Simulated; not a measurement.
Input and command of a plane-wave DFT calculation:

```yaml
crystal:
  lattice:
    - [5.3539377779, -0.0680007138, -0.0008947462]
    - [-2.7358592346, 4.7224661126, 0.0973064942]
    - [-0.0007283043, 0.09103804, 4.4650517098]
  atoms:
    - { symbol: Re, position: [0.3724121575, 0.1355432504, 0.7393846572] }
    - { symbol: Re, position: [0.8507619875, 0.1670467368, 0.745215187] }
    - { symbol: Re, position: [0.8081027932, 0.6113344847, 0.7492728314] }
    - { symbol: Re, position: [0.6773655189, 0.852523955, 0.2545826997] }
    - { symbol: Re, position: [0.1531196934, 0.8439568733, 0.2934829221] }
    - { symbol: Re, position: [0.1634262852, 0.3627206175, 0.19321934] }
    - { symbol: W, position: [0.6675569883, 0.3448490273, 0.2167062252] }
    - { symbol: W, position: [0.3072535436, 0.6820229902, 0.8081383343] }
basis:
  ecutwfc: 420
kpoints:
  mp_grid: { grid: [8, 8, 8] }
hamiltonian:
  xc: pbe
scf:
  occupations: { method: gaussian, width: 0.1 }
output:
  forces: true
  stress: true
  eigenvalues: true
```

```bash
dft run input.yaml --threads 1 --pin off --max-ram 2560MiB --backend cpu --events-out ev --progress --plain --runs-dir out
```

Processor: Intel(R) Xeon(R) 6975P-C (Granite Rapids), 1 thread, on a host shared with other jobs.

Problem. How long does it run, and how much memory does it take?

Solution. About 73 s on 1 thread of Intel(R) Xeon(R) 6975P-C (Granite Rapids) (shared host), peak memory 1.6 GiB. It solves 71 bands at 260 k points (the mesh reduced by the symmetry that the task leaves, which can be less than the crystal's) with about 2187 plane waves, in 6 SCF iterations.
